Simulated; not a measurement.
Ta$_{2}$O$_{5}$ (space group Pmmm). The slice is one period of a (010) plane (indices of the conventional cell) through atoms, with edges u (3.67 Å) and v (6.43 Å, at 90° to u); positions are given as fractions (u, v). Atoms: O at (0.00, 0.32); O at (0.00, 0.68); Ta at (0.50, 0.50); O at (0.50, 0.00); Ta at (0.00, 0.00).

All values below come from PBEsol (plane waves to 420 eV, PAW, scalar-relativistic). k mesh 7×7×4. Near the nuclei the fields are pseudised (PAW); where an atom keeps semicore shells as valence, they peak there. Spin-orbit coupling is left out, though Ta is heavy. Ta2O5 is run without spin polarisation. Ta2O5 was relaxed with its symmetry unable to fall. The relaxation of Ta2O5 began in Pccm and ended in this group.

```
|0000000000000000|
|0000000000000000|
|0000000000000000|
|0000000000000000|
|0000000000000000|
|0000000000000000|
|0000000000000000|
|0000001121100000|
|0000002343200000|
|0000002686200000|
|0000002696200000|
|0000000242000000|
|0000221000122000|
|0001343101343100|
|0000221000122000|
|0000000242000000|
|0000002696200000|
|0000002686200000|
|0000002343200000|
|0000001121100000|
|0000000000000000|
|0000000000000000|
|0000000000000000|
|0000000000000000|
|0000000000000000|
|0000000000000000|
|0000000000000000|
|0000000000000000|
```
Scale: ten equal steps from 0.00 (start of '0') to 0.94 (end of '9'), in the order '0123456789'. Values: density of the lowest conduction band (whole band as if filled, smooth part) in e/Å³. The map has 16 points along u (one character each, u = 0 at the left) and 28 along v (v = 0 in the bottom row). 

Problem. Around which element is the density of the lowest conduction band (whole band as if filled, smooth part) largest on this plane?

Solution. Ta. Mean over a disc round each atom, of radius 0.45 times the shortest bond: Ta 0.139, O 0.025 e/Å³.
